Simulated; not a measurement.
Relaxed-ion elastic tensor of BaGaSiH in space group P3m1 (No. 156; Ba on 1a, Ga on 1c, Si on 1b, H on 1c) in GPa (Voigt order), LDA in a plane-wave PAW code; density 5.08 g/cm³, 19.32 Å³ per atom.

```json
[
 {"": "1", "1": "144", "2": "27.9", "3": "31.4", "4": "-20.3", "5": "0.0", "6": "0.0"},
 {"": "2", "1": "27.9", "2": "144", "3": "31.4", "4": "20.3", "5": "0.0", "6": "0.0"},
 {"": "3", "1": "31.4", "2": "31.4", "3": "70.2", "4": "0.0", "5": "0.0", "6": "0.0"},
 {"": "4", "1": "-20.3", "2": "20.3", "3": "0.0", "4": "49.0", "5": "0.0", "6": "0.0"},
 {"": "5", "1": "0.0", "2": "0.0", "3": "0.0", "4": "0.0", "5": "49.0", "6": "-20.3"},
 {"": "6", "1": "0.0", "2": "0.0", "3": "0.0", "4": "0.0", "5": "-20.3", "6": "57.9"}
]
```

Problem. Is the crystal mechanically stable?

Solution. Yes: the smallest eigenvalue of C is 32.7 GPa.

Problem. Work out the Voigt, Reuss and Hill averages.

Solution. K_V = 59.9, K_R = 54.1, K_H = 57.0; G_V = 49.0, G_R = 40.4, G_H = 44.7 GPa.

Problem. Give Young's modulus, Poisson's ratio, Pugh's ratio and the universal anisotropy index.

Solution. E = 9KG/(3K + G) = 106 GPa; ν = 0.19; K/G = 1.28 (brittle by the Pugh limit of 1.75); A_U = 5G_V/G_R + K_V/K_R − 6 = 1.17.

Problem. Estimate the sound speeds and the Debye temperature.

Solution. v_l = √((K + 4G/3)/ρ) = 4790 m/s, v_t = √(G/ρ) = 2970 m/s, mean 3270 m/s; Θ = (h/k)(3n/4πV)^(1/3) v_m = 363 K.

Problem. Solve the Christoffel equation for the three sound speeds along x, y, z.

Solution. Eigenvalues of C_ijkl n_j n_l equal ρv² (piezoelectric stiffening left out). In km/s, slowest first: x 2.54, 3.82, 5.32; y 2.97, 3.38, 5.40; z 3.11, 3.11, 3.72.

Problem. How much does each axis shrink under pressure?

Solution. Linear compressibilities β_i = Σ_j S_ij (j = 1 to 3): x 3.8, y 3.8, z 11 per TPa.

The workflow started from a Materials Project entry (that database holds measured and hypothetical structures alike); the Crystallography Open Database files this formula in space group No. 156, but the cells were not matched. Its standing as an ambient phase is unchecked. The LDA relaxation kept the symmetry of its start; phonons on a q-mesh show no instability. Scalar-relativistic: spin–orbit coupling is off unless named, which matters more the heavier the elements.

Potentials: the later of the program's two PAW sets.
